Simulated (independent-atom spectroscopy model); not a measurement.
Model calculation of the refractive index n = 1 − δ + i β from Henke atomic scattering factors, independent atoms; the tables cover 30 eV to 30 keV.

The intended calculation: BaCrF₅, density 4.833 g/cm³, photon energy 1253.6 eV.

Question: This was typed. What does the program do?

```yaml
formula: BaCrF5
density: 0.4833   # g/cm3
photon_energy: 1253.6   # eV
```

Answer: It runs and returns δ = 4.918e-05, β = 1.862e-05. The density was typed ten times too small, and δ and β scale with it. The sound input gives δ = 4.918e-04 and β = 1.862e-04.
